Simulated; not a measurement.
Relaxed FeS₂ (marcasite type, space group Pnnm):

```xyz
6
Lattice="4.3675 0.0000 0.0000 0.0000 5.3332 0.0000 0.0000 0.0000 3.3445" Properties=species:S:1:pos:R:3 pbc="T T T"
Fe     2.1837     2.6666     1.6722
Fe     0.0000     0.0000     0.0000
S      3.0886     4.6633     1.6722
S      0.9049     3.3364     0.0000
S      3.4626     1.9967     0.0000
S      1.2789     0.6698     1.6722
```

Scan: atom 4 (S, nearest neighbour Fe at 2.192 Å; its periodic images, 3.3 Å or more away, move with it) is displaced towards the nearest neighbour, direction (-0.413, 0.911, 0.000) in Cartesian axes, by s. The other atoms stay.

Level of theory: PBEsol (plane waves to 420 eV, PAW, scalar-relativistic). k mesh 6×5×8 (Γ-centred), Fermi-Dirac smearing 0.05 eV. The energy includes the smearing's −TS. Left out: 1 of 11 points, with atoms too close for the PAW data. FeS2 is run without spin polarisation. FeS2 was relaxed with its symmetry unable to fall. Relaxed FeS2 has the space group of a phase filed in the COD or a table of measured cells, and wasn't matched to it further. The PAW data are the program's earlier set. The zero of ΔE is the undisplaced structure.

The scan covers s from -0.440 to 0.352 Å in 10 points.

Problem. Is the energy the same for displacements of ±0.352 Å, and if not, which side lies higher?

Solution. Not even: the positive side lies higher at ±0.352 Å. With its periodic images moving along, the atom's site symmetry in this cell is m.

Problem. What force acts on the atom along the line at s = -0.440 Å?

Solution. 6.47 eV/Å.

Problem. What is the energy change at s = 0.352 Å?

Solution. 1410 meV/cell.

Problem. What is the force constant k = d²E/ds² of this move at s = 0?

Solution. 17.7 eV/Å².

(A displaced cell: forces are minus the slopes of the energy, force constants its curvatures, and phonons follow from these.)
